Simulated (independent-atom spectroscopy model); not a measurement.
# X-ray reflectivity of Si / SrTiO₃

Model calculation of the specular X-ray reflectivity by Parratt recursion with Névot-Croce roughness and Henke factors; no beam divergence or background; θ is the grazing angle of incidence, not 2θ. Photon energy 8047.8 eV; layers from the top.

| layer | density (g/cm³) | thickness (nm) | roughness of its top (nm) |
| --- | --- | --- | --- |
| Si | 1.99 | 18.9 | 0.35 |
| SrTiO₃ | 5.12 | substrate | 0.14 |

(θ (°), log₁₀ R): (0.100, -0.01), (0.150, -0.02), (0.200, -0.04), (0.250, -0.18), (0.300, -0.18), (0.350, -0.97), (0.400, -2.14), (0.450, -1.97), (0.500, -1.85), (0.550, -2.17), (0.600, -3.10), (0.650, -3.08), (0.700, -2.62), (0.750, -2.70), (0.800, -3.24), (0.850, -4.24), (0.900, -3.32), (0.950, -3.14), (1.000, -3.37), (1.050, -4.20), (1.100, -4.17), (1.150, -3.61), (1.200, -3.59), (1.250, -4.00), (1.300, -4.99), (1.350, -4.21), (1.400, -3.91), (1.450, -4.03), (1.500, -4.63), (1.550, -5.02), (1.600, -4.34), (1.650, -4.21), (1.700, -4.48), (1.750, -5.24), (1.800, -4.95), (1.850, -4.52), (1.900, -4.53), (1.950, -4.93), (2.000, -5.56), (2.050, -4.97), (2.100, -4.73), (2.150, -4.86), (2.200, -5.38), (2.250, -5.55), (2.300, -5.07), (2.350, -4.97), (2.400, -5.21), (2.450, -5.75), (2.500, -5.53), (2.550, -5.21), (2.600, -5.22), (2.650, -5.56), (2.700, -5.92), (2.750, -5.57), (2.800, -5.38), (2.850, -5.50), (2.900, -5.88), (2.950, -5.97), (3.000, -5.65), (3.050, -5.58)

The reflectivity stays below one half from 0.35° on. Away from its ends the grid shows 12 minima deeper than 0.02 in log₁₀ R, and log₁₀ R is -5.6 at 3.05°.
